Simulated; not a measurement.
AlIr:
```xyz
4
Lattice="1.4138 -4.7709 0.0000 1.4138 4.7709 0.0000 0.0000 0.0000 4.1409" Properties=species:S:1:pos:R:3 pbc="T T T"
Al     1.4138    -0.8188     1.0352
Ir     1.4138    -3.3290     1.0352
Al     1.4138     0.8188     3.1057
Ir     1.4138     3.3290     3.1057
```

Relaxed with r²SCAN.

### Question
Map the electron localisation function on the plane through (0.586, 0.414, 0.250) spanned by u = [1, 1, 0] and v = [1, -1, 0] in lattice vectors, from DFT-r²SCAN with PAW potentials.

### Answer
x is the fraction of u, y of v (the angle between them is 90°; rows are the nearest grid lines); atoms in the plane: Al at (0.00, 0.00), Al at (0.50, 0.50), Ir at (0.00, 0.26), Ir at (0.50, 0.76).
```
|92002466666420029|
|00135666666653100|
|34577766566777543|
|88776554445567788|
|65446899999864456|
|54457987678975445|
|54458997679985445|
|44346899999864344|
|33344566666544333|
|33456788988765433|
|44555555455555544|
|66642000100024666|
|66653000100035666|
|56677754345777665|
|45567888788876554|
|77665566766556677|
|89997544544579998|
|67998544544589976|
|88997534543579988|
|77654333333345677|
|88765433333456788|
|45555554445555554|
|00124555555542100|
|92002466666420029|
```
Scale: ten equal steps from 0.014 (start of '0') to 0.617 (end of '9'), in the order '0123456789'; x runs from 0.000 to 1.00, y from 0.000 (bottom) to 1.00 (top).

The density is the valence pseudo-density with augmentation charge, so density and ELF within about 1 Å of a nucleus are not all-electron values.

Space group Cmcm. The start of the workflow was typed in or built on a structure type; neither database checked (COD, Materials Project) lists it. Its standing as an ambient phase is unchecked. Symmetry was held in the r²SCAN relaxation; its stability against distortions is not shown here. No spin polarisation was allowed. Scalar-relativistic: spin–orbit coupling is off unless named, which matters more the heavier the elements.

Potentials: the earlier of the program's two PAW sets. The files were generated under PBE; for other functionals the program regenerates the frozen cores, and for LDA and PBEsol the local potential too.
